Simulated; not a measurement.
The relaxed structure here is a generated cell of Si2Mo: the first start was made by placing the elements on the sites of a structure type, and the end was not matched to a known phase here, so it may be hypothetical. Known forms of Si2Mo include space group No. 139.

A relaxed structure of Si2Mo. Space group Fddd (No. 70), AFLOW prototype A2B_oF24_70_e_a (C54, as in TiSi2). These are r2SCAN (plane waves to 500 eV, PAW, scalar-relativistic) values and carry that method's errors.

Space group Fddd, origin choice 1 (No. 70); a = 4.576 Å, b = 7.991 Å, c = 8.734 Å, α = β = γ = 90.00°

| atom | site | symmetry | x | y | z |
|---|---|---|---|---|---|
| Si | 16f | .2. | 0.0000 | 0.3361 | 0.0000 |
| Mo | 8a | 222 | 0.0000 | 0.0000 | 0.0000 |
(The calculation used a cell of 6 atoms; values per cell refer to that cell.)

For Si2Mo, the volume per atom is 13.31 Å³, the band gap comes out as no gap (metallic) and the density of states at the Fermi level is about 0.12 states/eV/atom (0.05 eV Fermi–Dirac broadening, 13×13×13 k-mesh). The shortest distances is Si–Si 2.54 Å; Mo–Si 2.56 Å; Mo–Mo 3.17 Å and the k-mesh is 13×13×13.

Band energies at high-symmetry points (eV from the Fermi level; labels of this space group; no spin-orbit coupling), from −5 eV up to 2.2 eV:

```csv
point,energies
Γ,-4.51 -4.33 -3.37 -2.64 -2.45 -2.37 0.27
Y,-4.40 -4.40 -3.81 -3.81 -3.05 -3.05 -0.54 -0.54
T,-3.33 -3.33 -3.16 -3.16 -2.66 -2.66 -1.21 -1.21 1.21 1.21
Z,-3.44 -3.44 -2.28 -2.28 -1.55 -1.55
Σ0,-4.18 -3.90 -3.13 -2.32 -1.98 -1.98 -1.14 -1.12 0.43 1.56
U0,-4.18 -3.90 -3.13 -2.32 -1.98 -1.98 -1.14 -1.12 0.43 1.56
C0,-4.76 -4.76 -4.34 -4.34 -3.35 -3.35 -3.03 -3.03 -0.18 -0.18 1.03 1.03 2.03 2.03
A0,-4.76 -4.76 -4.34 -4.34 -3.35 -3.35 -3.03 -3.03 -0.18 -0.18 1.03 1.03 2.03 2.03
```

No spin polarisation in the result.

The run could not lose the symmetry of its start; a randomly shaken copy of 12 atoms returns to this structure.
